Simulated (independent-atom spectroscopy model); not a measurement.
Electron backscattering and penetration of K₂TeCl₆

Material: K₂TeCl₆, density 2.667 g/cm³ (from a cell in the Crystallography Open Database). Monte Carlo simulation with 6000 electron tracks, free-atom Dirac elastic cross sections and the Joy-Luo stopping power; no straggling, secondaries or channelling.

Beam tilt 60° from the normal.

```csv
beam (keV),backscatter coefficient,mean exit energy / beam energy,depth holding 99 % of tracks (nm),median deposition depth (nm),radius holding 90 % of exits (nm)
5,0.47,0.75,310,78,200
15,0.48,0.77,1900,510,1200
20,0.48,0.77,3100,810,2000
```

Run: 1.2 s of CPU time on 1 thread of Intel(R) Xeon(R) Processor @ 2.60GHz (shared host), peak memory 0.87 GiB.
